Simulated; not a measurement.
A comparison from first-principles data. A thin piezoelectric film on a fast substrate raises the frequency that a given finger pitch reaches and keeps the wave at the surface.

The reference row is diamond. Isotropic (polycrystal) averages. Wavelength 0.8 μm (twice a pitch of 0.4 μm); target 5 GHz. All rows have a gap at this level.

Levels of theory: v_l, v_t: r²SCAN, elastic tensor, Hill average; density: r²SCAN, relaxed cell.

Runs started from generated or typed cells of the structure named: diamond; AlP; 3C-SiC; Mg2Si. No claim is made that these are known or stable phases: GaAlN2 (P-4m2, tP4). Of the phases: diamond is metastable against graphite at zero pressure. Spin–orbit coupling is left out unless named.

```tsv
crystal	v_l (km/s)	v_t (km/s)	density (g/cm³)
GaAlN2 (P-4m2, tP4)	8.77	5.05	4.75
diamond, reference	18.29	12.46	3.54
AlP (zinc blende)	8.25	4.70	2.34
3C-SiC	12.44	7.94	3.22
Mg2Si (Fm-3m)	7.95	5.05	2.00
α-quartz SiO2	6.07	4.09	2.64
```

Model: ν = (v_l² − 2v_t²)/(2(v_l² − v_t²)); v_R ≈ v_t (0.87 + 1.12ν)/(1 + ν); f = v_R/wavelength; pitch = v_R/2f.

Q: From the table, find Poisson ratio, Rayleigh speed, frequency and pitch for the target for Mg2Si.

A: 
ν = (7.95² − 2 × 5.05²)/(2 × (7.95² − 5.05²)) = 0.162; v_R = 5.05 × (0.87 + 1.12 × 0.162)/(1 + 0.162) = 4.570 km/s; f = 4.570/0.8 = 5.71 GHz; pitch for the target: 500 × 4.570/5 = 457 nm.

Q: Which order results for Rayleigh speed (highest first)?

A: The same steps for every row:

| crystal | Poisson ratio | Rayleigh speed (km/s) | frequency (GHz) | pitch for the target (nm) |
|---|---|---|---|---|
| GaAlN2 (P-4m2, tP4) | 0.252 | 4.648 | 5.81 | 465 |
| diamond, reference | 0.067 | 11.036 | 13.80 | 1100 |
| AlP (zinc blende) | 0.260 | 4.331 | 5.41 | 433 |
| 3C-SiC | 0.156 | 7.176 | 8.97 | 718 |
| Mg2Si (Fm-3m) | 0.162 | 4.570 | 5.71 | 457 |
| α-quartz SiO2 | 0.084 | 3.638 | 4.55 | 364 |

By Rayleigh speed (highest first): diamond (11.036 ± 0.41), 3C-SiC (7.176 ± 0.28), GaAlN2 (P-4m2, tP4) (4.648 ± 0.19) ≈ Mg2Si (4.570 ± 0.18) ≈ AlP (4.331 ± 0.17), α-quartz SiO2 (3.638 ± 0.14). The ± follows from allowances picked for this note (v_l 3 %, v_t 3 %, 3 % for the model), carried to first order and added in quadrature; ≈ joins neighbours closer than their two ± added in quadrature. At the edge of that rule, so that a last digit could turn the call: Mg2Si and AlP. 0 of the 5 others clearly beat the reference on this figure.

Q: How does Rayleigh speed vary with density across these crystals?

A: The usual expectation is that Rayleigh speed falls with density (speed goes as √(modulus/density), and light-element solids have the best ratio). These rows show the reverse (rank correlation 0.60 over 6 rows).

Single-crystal speeds depend on cut and direction, and the film changes the speed. Where several phases of a formula are at hand, those over 0.1 eV/atom above the lowest were not drawn (by r²SCAN where it compared them, else by the largest value; a layered or molecular lowest phase counts only with a dispersion term); other phases could lie lower still. The rows are a sample of crystals with v_t over 3 km/s, picked without regard to agreement with measurement. Limits of the draw: gap over 0.3 eV, v_l over 1.45 v_t, v_t over 3 km/s; for moduli and speeds, an anisotropy index under 2.5, no layered crystals; no unfamiliar magnets, and cubic perovskites only if shown or known to be stable. As a rule kept out of such tables: 4f compounds, open-shell compounds run without a Hubbard term, cells found unstable in the tests at hand, cells close to a higher symmetry, and runs set to a pressure or over 12 % in volume from the crystal's fullest run.
